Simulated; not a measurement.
# SrY₃: rattling a relaxed structure

The structure comes from a generated guess, relaxed at this level; another structure or a mixture of phases may lie lower.

These are results of DFT PBE, scalar-relativistic, plane waves, PAW, not measurements. Plane waves to 420 eV, a k mesh through Γ of 12×12×4 on the computed 4-atom cell and Gaussian smearing (0.10 eV); no spin polarisation.

The cell below (4 atoms, space group P-6m2 (No. 187)) is relaxed within its symmetry.

```yaml
crystal:
  lattice:
    - [3.71592, 0.00000, 0.00000]
    - [-1.85796, 3.21808, 0.00000]
    - [0.00000, 0.00000, 12.15593]
  atoms:
    - { symbol: Sr, position: [0.33333, 0.66667, 0.00000] }
    - { symbol: Y, position: [0.00000, 0.00000, 0.72963] }
    - { symbol: Y, position: [0.00000, 0.00000, 0.27037] }
    - { symbol: Y, position: [0.66667, 0.33333, 0.50000] }
```

For the test a repeat of it with 8 atoms (edges 3.72, 6.44, 12.16 Å) was strained at random (σ = 1.5 % a component), the atoms were moved at random (σ = 0.15 Å), and all was relaxed again on a coarse 6×4×2 mesh (in the run’s order of axes) with 0.20 eV smearing, with no symmetry imposed.

**Question.** Does it come back?

**Answer.** It returns, within 1 meV/atom of the unmoved cell on that mesh and with the same symmetry when read at 0.1 Å (Pm at 0.01 Å, so small strains and shifts remain). No instability shows in this cell; modes of other wave vectors, which need another repeat, aren't tested.

Wall-clock times, where recorded: PBE single point (8 atoms), 38 s; PBE cell relaxation (2 runs, 4 to 8 atoms), 94 s to 4.1 min each. They ran on one thread of Arm Neoverse V1. Launch command: `dft run input.yaml --threads 1 --pin off --max-ram 2560MiB --backend cpu --events-out ev --progress --plain --runs-dir out`. Each time covers all that its run computed. The hosts were shared, and the program was a development build.
